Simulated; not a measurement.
Q: Each is relaxed and computed with an electronic-structure code at the PBEsol level (PAW). Which is the only one with a gap?
A) BP, P6_422 (B on 3c, P on 3d)
B) SrCu2Si2, I4/mmm (Cu on 4d, Si on 4e, Sr on 2a)
C) MnCuAs, P4/nmm (Mn on 2c, Cu on 2b, As on 2c)
D) CuI, P6_422 (Cu on 3c, I on 3d)

A: D, CuI, P6_422 (Cu on 3c, I on 3d). CuI: gap 0.65 eV (indirect); MnCuAs: metal; BP: metal; SrCu2Si2: metal. Spin orders computed, not proven ground states: MnCuAs, P4/nmm (Mn on 2c, Cu on 2b, As on 2c) antiferromagnetic. Typed or built starts, not in the databases checked: CuI, P6_422 (Cu on 3c, I on 3d); BP, P6_422 (B on 3c, P on 3d). Not the usual ambient phase: CuI, P6_422 (Cu on 3c, I on 3d); BP, P6_422 (B on 3c, P on 3d). Standing as an ambient phase not checked: MnCuAs, P4/nmm (Mn on 2c, Cu on 2b, As on 2c); SrCu2Si2, I4/mmm (Cu on 4d, Si on 4e, Sr on 2a). Began spin-polarised and lost the moments: CuI, P6_422 (Cu on 3c, I on 3d). All cells were relaxed under the symmetry of their starts (and spin orders); stability against distortions was not tested throughout. Rows with no word on spin ran without spin polarisation. Scalar-relativistic: spin–orbit coupling is off unless named, which matters more the heavier the elements.

Potentials: the later of the program's two PAW sets.
